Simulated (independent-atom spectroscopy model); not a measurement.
Simulated: angle-resolved photoelectron peak ratio of a uniform film on a substrate, with effective attenuation lengths from TPP-2M inelastic mean free paths (nominal band gaps) corrected for elastic scattering by the single-scattering albedo, Dirac-Hartree-Slater cross sections, magic-angle geometry in the dipole approximation. Angles are from the surface normal. Film GaN (5.49 g/cm³) on Al₂O₃ (3.95 g/cm³), photon energy 1486.7 eV, peaks Ga 2p3/2 (film) and O 1s (substrate).

Attenuation lengths: 0.747 nm for the film peak in the film, 1.58 nm for the substrate peak in the film and 2.06 nm in the substrate.

Task: The model is R = R∞·[1 − exp(−d/(L_f cos θ))]/exp(−d/(L_s cos θ)), with L_f and L_s the lengths of the film and substrate peaks in the film, and R∞ = 1.498 the ratio of the two bulk signals. How thick is the film?

```csv
emission angle (°),film/substrate ratio
0,1.10
10,1.12
20,1.18
30,1.28
40,1.46
45,1.58
50,1.75
55,1.98
```

Result: d = 0.55 nm. At normal emission 1 − exp(−d/L_f) = 0.521 and exp(−d/L_s) = 0.706, which gives R ≈ 1.10.
